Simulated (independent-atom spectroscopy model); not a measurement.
## HfFe₂: photoelectron survey

Material: HfFe₂, density 11.149 g/cm³ (from a DFT-relaxed cell). Simulated without chemical shifts from Dirac-Slater cross sections, dipole angular factors and TPP-2M paths; analyser transmission is flat. The TPP-2M gap parameter is set to 0, which shortens the paths if the solid is an insulator. Listed are full shells bound by more than 14 eV, with kinetic energy above 150 eV and area above 1 % of the strongest (a doublet is listed only if both partners pass the cuts on binding and kinetic energy, and then whole if its stronger partner passes 1 %); Auger lines and the 2s levels of N, O and F are left out, and shallow levels are bands in real solids.

Conditions: photon energy 1253.6 eV, 54.7° between source and analyser.

```tsv
binding energy (eV)	assignment	relative intensity
14.2	Hf 4f7/2	38.8
15.9	Hf 4f5/2	30.5
29.9	Hf 5p3/2	4.9
38.0	Hf 5p1/2	2.2
52.7	Fe 3p	26.8
64.2	Hf 5s	2.4
91.3	Fe 3s	10.7
211.5	Hf 4d5/2	57.7
220.0	Hf 4d3/2	39.2
380.7	Hf 4p3/2	26.6
438.2	Hf 4p1/2	10.1
538.0	Hf 4s	8.3
706.8	Fe 2p3/2	100.0
719.9	Fe 2p1/2	50.8
844.6	Fe 2s	30.4
```
